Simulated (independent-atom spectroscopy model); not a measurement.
Calculated for a thin film: kinematic factor at the mean atomic weight, Rutherford cross section in the laboratory frame with L'Ecuyer screening, area = atoms × cross section. Energy loss, isotope splitting and nuclear resonances are left out, resolution is ideal, and atoms about as light as the ion give no peak. Conditions: 2 MeV ⁴He ions, scattering angle 165°.

Q: Which composition gives this spectrum?

```
energy (keV)  relative intensity
        1040                31.5
        1408               100.0
```

In this model the signal per atom, relative to the largest, is 0.315 for the peak at 1040, 1.00 for the peak at 1408.

A. MgSc₅
B. Mg₂Sc
C. Mg₃Sc
D. MgSc

A: D. Assignments: 1040 Mg, 1408 Sc. Intensity over signal per atom gives Mg 31.5/0.315 ≈ 100, Sc 100.0/1.00 ≈ 100, in the ratio 1 : 1.
